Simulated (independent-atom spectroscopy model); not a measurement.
Simulated for a thin foil from relativistic binary-encounter-Bethe cross sections with tabulated yields, Coster-Kronig feeding and branching; no absorption or detector response. Only a fixed set of main lines is modelled (Kα, Kβ; from Sc Lℓ, Lη, Lα, Lβ1-4,6,15, Lγ1-3; from Gd Mα and Mβ, which are rough), and Siegbahn partners within 80 eV are merged at their weighted mean. Lines under 0.5 % are left out. Conditions: 200 keV beam, spectrum up to 20 keV.

Problem. Which composition gives this spectrum?

| energy (keV) | relative intensity |
| --- | --- |
| 0.395 | 1.6 |
| 0.401 | 0.58 |
| 0.452 | 4.0 |
| 0.458 | 1.5 |
| 0.529 | 0.55 |
| 2.622 | 100.0 |
| 2.816 | 8.1 |
| 3.313 | 34.5 |
| 3.590 | 4.0 |
| 4.509 | 18.0 |
| 4.932 | 2.3 |

In this model the signal per atom, relative to the largest, is 1.00 for the peak at 4.509, 0.927 for the peak at 2.622, 0.961 for the peak at 3.313.

A. K₂TiCl₁₂
B. K₂Ti₂Cl₅
C. K₂TiCl₆
D. KTiCl₃

Solution. C. Assignments: 0.395 Ti Lℓ, 0.401 Ti Lη, 0.452 Ti Lα1,2, 0.458 Ti Lβ1, 0.529 Ti Lβ3,4, 2.622 Cl Kα1,2, 2.816 Cl Kβ1,3, 3.313 K Kα1,2, 3.590 K Kβ1,3, 4.509 Ti Kα1,2, 4.932 Ti Kβ1,3. Intensity over signal per atom gives Ti 18.0/1.00 ≈ 18, Cl 100.0/0.927 ≈ 110, K 34.5/0.961 ≈ 36, in the ratio 1 : 6 : 2.
